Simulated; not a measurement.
**CsCl-type PaAl**

Method: PBE+U (U_eff = 3 eV on Pa 5f), scalar-relativistic; collinear spin; PAW, 420 eV, Γ-centred 8×8×8 mesh, 0.05 eV Gaussian smearing. The datasets are the program's generated set soft_2.

```cif
data_structure
_symmetry_space_group_name_H-M 'P 1'
_symmetry_Int_Tables_number 1
_cell_length_a 3.6628
_cell_length_b 3.6628
_cell_length_c 3.6628
_cell_angle_alpha 90.000
_cell_angle_beta 90.000
_cell_angle_gamma 90.000
_cell_volume 49.14
loop_
_atom_site_label
_atom_site_type_symbol
_atom_site_fract_x
_atom_site_fract_y
_atom_site_fract_z
_atom_site_occupancy
Pa1 Pa 0.00000 0.00000 0.00000 1
Al1 Al 0.50000 0.50000 0.50000 1
```

The cell came from substitution into a structure type; no database entry of this phase was matched, which doesn't show that none exists.

Magnetic state: ferromagnetic, site spin moments Pa 1.11; Al 0.09 μB.

Which orbitals carry the states at the Fermi level, and how many states are there?

Within 0.1 eV of it: Pa 6d 57 %, Pa 5f 19 %, Al 3p 15 % (shares among the projected shells; no valence p shell of Pa is among them). The density of states at the Fermi level is about 2.3 states/eV per cell, averaged over 0.3 eV.

Density of states (tetrahedra, averaged over 0.3 eV; states/eV per cell of 2 atoms; energy in eV from the Fermi level):

```
E (eV)   DOS
 -7.60   0.1
 -7.30   0.1
 -7.00   0.2
 -6.70   0.2
 -6.40   0.3
 -6.10   0.3
 -5.80   0.5
 -5.50   1.1
 -5.20   2.0
 -4.90   1.4
 -4.60   0.4
 -4.30   0.1
 -4.00   0.1
 -3.70   0.2
 -3.40   0.5
 -3.10   0.9
 -2.80   1.5
 -2.50   2.0
 -2.20   1.9
 -1.90   2.4
 -1.60   2.9
 -1.30   1.8
 -1.00   1.7
 -0.70   1.0
 -0.40   1.0
 -0.10   2.5
  0.20   2.7
  0.50   2.2
  0.80   3.5
  1.10   5.0
  1.40   6.0
  1.70   7.1
  2.00  11.1
  2.30   6.6
  2.60   6.7
  2.90   3.5
  3.20   2.0
  3.50   1.4
  3.80   1.2
  4.10   0.9
  4.40   1.0
  4.70   0.9
  5.00   1.0
  5.30   1.2
  5.60   1.4
  5.90   1.4
```

With a Hubbard U or exact exchange the result depends on the state in which the open shell ends, and a lower one can't be excluded. Spin–orbit coupling, which matters for such heavy elements, is left out. Site moments are of spin, integrated over atomic spheres. Outside insulating oxides and halides a U of this size tends to overlocalise the f electrons and swell the cell by several per cent or more; the magnetism that it makes in a metal isn't a prediction either. The moments were started parallel, and the real magnetic order may be another.

Time and hardware: the run behind this (2 atoms in its input, 2 SCF iterations) took 19 s on 2 threads (processor not recorded). The program was a development build.
